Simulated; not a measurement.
Cs2MnTe2:
```yaml
crystal:
  lattice:
    - [0.00004, -8.02546, 0.00000]
    - [-7.15861, 0.00000, 0.00000]
    - [3.57409, 4.01179, -7.70532]
  atoms:
    - { symbol: Cs, position: [0.52535, 0.85545, 0.71125] }
    - { symbol: Cs, position: [0.81618, 0.64591, 0.29300] }
    - { symbol: Cs, position: [0.18450, 0.35544, 0.71122] }
    - { symbol: Cs, position: [0.47532, 0.14589, 0.29296] }
    - { symbol: Mn, position: [0.00034, 0.25068, 0.00211] }
    - { symbol: Mn, position: [0.00034, 0.75067, 0.00211] }
    - { symbol: Te, position: [0.91867, 0.09974, 0.20056] }
    - { symbol: Te, position: [0.28041, 0.59975, 0.20057] }
    - { symbol: Te, position: [0.72028, 0.40159, 0.80363] }
    - { symbol: Te, position: [0.08203, 0.90161, 0.80368] }
```
The run is spin-polarised; directions of the spins, atom by atom: 0 0 0 0 ↑ ↓ 0 0 0 0.

Relaxed with r²SCAN. Special points in fractions of this cell's reciprocal vectors: Γ (0.000, 0.000, 0.000); X (0.500, 0.000, 0.000); Y (0.000, 0.500, 0.000); Z (0.000, 0.000, 0.500); R2 (-0.500, -0.500, 0.500); T2 (0.000, -0.500, 0.500); U2 (-0.500, 0.000, 0.500); V2 (0.500, -0.500, 0.000).

Q: List the band energies nearest the valence-band maximum at these points for the unnamed program at the r²SCAN level (PAW).

A: In eV from the valence-band maximum; about four levels below and three above (degenerate sets whole), none deeper than 8.9 eV; points with the same levels are listed once.

```csv
k,below,above
Γ ↑,-0.44 -0.33 -0.20 -0.17,2.62 2.76 2.92
X ↑,-0.45 -0.40 -0.26 -0.26,2.76 2.78 2.85
Y ↑,-0.88 -0.50 -0.12 0.00,2.74 2.78 2.78
Z ↑,-0.50 -0.34 -0.21 -0.19,2.56 2.79 2.85
R2 ↑,-0.86 -0.51 -0.13 -0.09,2.70 2.77 2.90
```

Space group Ibam. The first step of the workflow began from a Materials Project structure, measured or hypothetical; the Crystallography Open Database files this formula in space group No. 72, but the cells were not matched. Whether it is the stable phase at ambient conditions was not checked. Symmetry was held in the r²SCAN relaxation, as lowered by the spin order; its stability against distortions is not shown here. Magnetic state: antiferromagnetic, chosen from 3 collinear starts compared on coarse meshes (ties went to the first, and starts can fall back to one state), not a proven ground state. Other orbital occupations within this spin state were not tried. No Hubbard U is applied. Point labels and valley counts follow the cell and symmetry of the run, lower than the named group. Spin–orbit coupling is left out wherever it is not named.

Potentials: the later of the program's two PAW sets.
